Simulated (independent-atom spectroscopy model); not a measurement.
# Ion backscattering of Bi₂Se₃

Material: Bi₂Se₃, density 6.82 g/cm³ (nominal value). Simulated ion backscattering from a thin film (Rutherford cross sections with L'Ecuyer screening, mean atomic weights, no energy loss or resonances); ideal resolution, and atoms about as light as the ion give no peak.

Input settings:

```yaml
task: "rbs"
elements: ["Bi", "Se"]
counts: [2, 3]
density: 6.82   # g/cm^3
ion: "Li"
ion_energy: 2.0   # MeV
scattering_angle: 160   # deg
```

Conditions: 2 MeV ⁷Li ions, scattering angle 160°.

```
energy (keV)  assignment  relative intensity  kinematic factor  cross section (b/sr)
        1416          Se                25.3            0.7078                  3.50
        1756          Bi               100.0            0.8778                  20.7
```

Problem. How do the shares of the listed intensity compare with the atomic fractions?

Solution. Bi: 79.8 % of the intensity, 40.0 % of the atoms; Se: 20.2 % of the intensity, 60.0 % of the atoms. The Rutherford cross section grows roughly as Z².
